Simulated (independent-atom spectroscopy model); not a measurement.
Calculated for a thin film: kinematic factor at the mean atomic weight, Rutherford cross section in the laboratory frame with L'Ecuyer screening, area = atoms × cross section. Energy loss, isotope splitting and nuclear resonances are left out, resolution is ideal, and atoms about as light as the ion give no peak. Conditions: 1.5 MeV ⁴He ions, scattering angle 120°.

Problem. Which composition gives this spectrum?

```
energy (keV)  relative intensity
         464                 3.4
        1190                30.1
        1385               100.0
```

In this model the signal per atom, relative to the largest, is 0.00558 for the peak at 464, 0.151 for the peak at 1190, 1.00 for the peak at 1385.

A. SmCr₂B₆
B. SmCrB₄
C. Sm₂Cr₂B₇
D. Sm₂Cr₂B₅

Solution. A. Assignments: 464 B, 1190 Cr, 1385 Sm. Intensity over signal per atom gives B 3.4/0.00558 ≈ 600, Cr 30.1/0.151 ≈ 200, Sm 100.0/1.00 ≈ 100, in the ratio 6 : 2 : 1.
